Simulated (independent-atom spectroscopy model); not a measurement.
AlCo₃C: ion backscattering

Material: AlCo₃C, density 6.944 g/cm³ (from a DFT-relaxed cell). Calculated for a thin film: kinematic factor at the mean atomic weight, Rutherford cross section in the laboratory frame with L'Ecuyer screening, area = atoms × cross section. Energy loss, isotope splitting and nuclear resonances are left out, resolution is ideal, and atoms about as light as the ion give no peak.

Input settings:

```yaml
task: "rbs"
elements: ["Al", "Co", "C"]
counts: [1, 3, 1]
density: 6.944   # g/cm^3
ion: "He"
ion_energy: 2.0   # MeV
scattering_angle: 165   # deg
```

Conditions: 2 MeV ⁴He ions, scattering angle 165°.

```
energy (keV)  assignment  relative intensity  kinematic factor  cross section (b/sr)
         512           C                 1.3            0.2559                0.0384
        1111          Al                 7.5            0.5556                 0.217
        1531          Co               100.0            0.7653                 0.965
```
